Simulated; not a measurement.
AlB2:
```cif
data_AlB2
_chemical_formula_sum 'Al1 B2'
_space_group_name_H-M_alt 'P6/mmm'
_space_group_IT_number 191
_space_group_name_Hall '-P 6 2'
_cell_length_a 2.99547
_cell_length_b 2.99547
_cell_length_c 3.26216
_cell_angle_alpha 90.000
_cell_angle_beta 90.000
_cell_angle_gamma 120.000
loop_
_atom_site_label
_atom_site_type_symbol
_atom_site_symmetry_multiplicity
_atom_site_Wyckoff_symbol
_atom_site_fract_x
_atom_site_fract_y
_atom_site_fract_z
_atom_site_occupancy
Al1 Al 1 a 0.00000 0.00000 0.00000 1
B1 B 2 d 0.33333 0.66667 0.50000 1
```

Relaxed at zero pressure with plane-wave PAW r²SCAN.

### Question
The volume is lowered by 6 % and shape and atoms relax at that volume. What pressure results, and how do the axes share the change?

### Answer
13.1 GPa; a -1.7 %, b -1.7 %, c -2.7 %; the energy rises by 20 meV/atom.

### Question
Give the new structure.

### Answer

Space group P6/mmm (No. 191); a = b = 2.944 Å, c = 3.176 Å, α = β = 90.00°, γ = 120.00°

```tsv
atom	site	symmetry	x	y	z
Al	1a	6/mmm	0.0000	0.0000	0.0000
B	2d	-6m2	0.3333	0.6667	0.5000
```

The phase is kept; no other phase was compared at this pressure.

Symmetry was held in the r²SCAN relaxation; of distortions, only those at the zone centre were tested.

Potentials: the later of the program's two PAW sets.
